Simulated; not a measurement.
BeSe:
```
CELL_PARAMETERS angstrom
      0.00000     2.58091     2.58091
      2.58091     0.00000     2.58091
      2.58091     2.58091     0.00000
ATOMIC_POSITIONS crystal
  Se 0.75000 0.75000 0.75000
  Be 0.00000 0.00000 0.00000
```

Relaxed with r²SCAN. Special points in fractions of this cell's reciprocal vectors: Γ (0.000, 0.000, 0.000); X (0.500, 0.000, 0.500); U (0.625, 0.250, 0.625); K (0.375, 0.375, 0.750); L (0.500, 0.500, 0.500); W (0.500, 0.250, 0.750).

Question: List the band energies nearest the valence-band maximum at these points for plane-wave PAW r²SCAN with spin–orbit coupling.

Answer: In eV from the valence-band maximum; about four levels below and three above (degenerate sets whole), none deeper than 8.9 eV; points with the same levels are listed once.

| k | below | above |
|---|---|---|
| Γ | 0.00 0.00 0.00 0.00 | 4.90 4.90 5.45 5.45 |
| X | -2.92 -2.92 -2.73 -2.73 | 2.98 2.98 4.54 4.54 |
| U | -4.25 -4.13 -2.37 -2.37 | 4.12 4.13 7.23 |
| L | -1.34 -1.34 -1.10 -1.10 | 4.76 4.76 6.40 6.40 |
| W | -4.09 -3.90 -3.43 -3.42 | 6.48 6.48 7.77 7.77 |

Space group F-43m (zinc blende). Symmetry was held in the r²SCAN relaxation; phonons on a q-mesh show no instability.

Potentials: the later of the program's two PAW sets.
